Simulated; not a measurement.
Relaxed TiPbO3 (cubic perovskite):

```
TiPbO3
1.0
    3.91924     0.00000     0.00000
    0.00000     3.91924     0.00000
    0.00000     0.00000     3.91924
Pb Ti O
1 1 3
Cartesian
  0.00000   0.00000   0.00000
  1.95962   1.95962   1.95962
  0.00000   1.95962   1.95962
  1.95962   1.95962   0.00000
  1.95962   0.00000   1.95962
```

In this cell atom 5 (O, nearest neighbour Ti at 1.960 Å; its periodic images, 3.9 Å or more away, move with it) is moved by s along Cartesian [111], unit vector (0.577, 0.577, 0.577); all other atoms and the cell stay fixed.

Level of theory: PBEsol (plane waves to 420 eV, PAW, scalar-relativistic). k mesh 7×7×7 (Γ-centred), Fermi-Dirac smearing 0.05 eV. Energies are smeared free energies. Spin-orbit coupling is left out, though Pb is heavy. This is a high-temperature form of TiPbO3. TiPbO3 is run without spin polarisation. TiPbO3 was relaxed with its symmetry unable to fall. ΔE is measured from the undisplaced structure.

| s (Å) | ΔE (meV/cell) |
|---|---|
| -0.200 | 108.8 |
| -0.160 | withheld |
| -0.120 | 38.3 |
| -0.080 | 16.9 |
| -0.040 | 4.2 |
| 0.000 | 0.0 |
| 0.040 | 4.2 |
| 0.080 | 16.9 |
| 0.120 | 38.3 |
| 0.160 | withheld |
| 0.200 | 108.8 |

Question: Fit an even polynomial form (powers 2, 4) to the given rows and predict ΔE at s = 0.160.

Answer: Least squares on the 9 given rows: ΔE = (2626)·s² + (2359)·s⁴, in meV/cell with s in Å; root-mean-square residual 0.01 meV/cell. At 0.160 the fit gives 68.8 meV/cell; the calculation gives 68.8 meV/cell, the same to the digits shown. The quadratic term alone would give 67.2 meV/cell.

(A displaced cell: forces are minus the slopes of the energy, force constants its curvatures, and phonons follow from these.)
